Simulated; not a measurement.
Formation energies at 0 K from the unnamed program at the PBEsol level (PAW), against the elements in the same set-up, with no fitted corrections:

| phase | ΔH_f (eV/atom) |
|---|---|
| ScAl3, Cu3Au type | -0.471 |
| Sc2AlC, P6_3/mmc (Sc on 4f, Al on 2d, C on 2a) | -0.463 |
| Al4C3, R-3m (Al on 6c, Al on 6c, C on 6c, C on 3a) | -0.093 |
| ScAl, CsCl type | -0.466 |
| Sc2C, P-3m1 (Sc on 2d, C on 1b) | -0.461 |
| ScC, rock salt | -0.193 |
| ScAl2, cubic Laves (MgCu2 type) | -0.489 |
| ScAl3C3, P6_3mc (Pearson symbol hP14) | -0.371 |

Problem. Is ScAl3C3, P6_3mc (Pearson symbol hP14) stable against these phases and the elements?

Solution. The lowest competing mixture is 0.57 ScAl3 + 0.43 C (fractions of atoms) at -0.269 eV/atom, so it lies 101 meV/atom below it and is stable within this set. The full set behind this holds at least three quarters of the ordered compounds of these elements in the selection from the Crystallography Open Database that was checked; others could change the result.

Standing as an ambient phase not checked: ScAl3C3, P6_3mc (Pearson symbol hP14); Sc2AlC, P6_3/mmc (Sc on 4f, Al on 2d, C on 2a); Al4C3, R-3m (Al on 6c, Al on 6c, C on 6c, C on 3a); ScAl, CsCl type; Sc2C, P-3m1 (Sc on 2d, C on 1b); ScC, rock salt; ScAl2, cubic Laves (MgCu2 type). Sc2C, P-3m1 (Sc on 2d, C on 1b) came out with a slightly negative shear constant at this level, so it may distort; such small constants of metals depend on the k-mesh. All cells were relaxed under the symmetry of their starts (and spin orders); stability against distortions was not tested throughout. Rows with no word on spin ran without spin polarisation.

Potentials: the later of the program's two PAW sets.

Formation energies count from the lowest solids of the elements computed at the same level, not from gases.
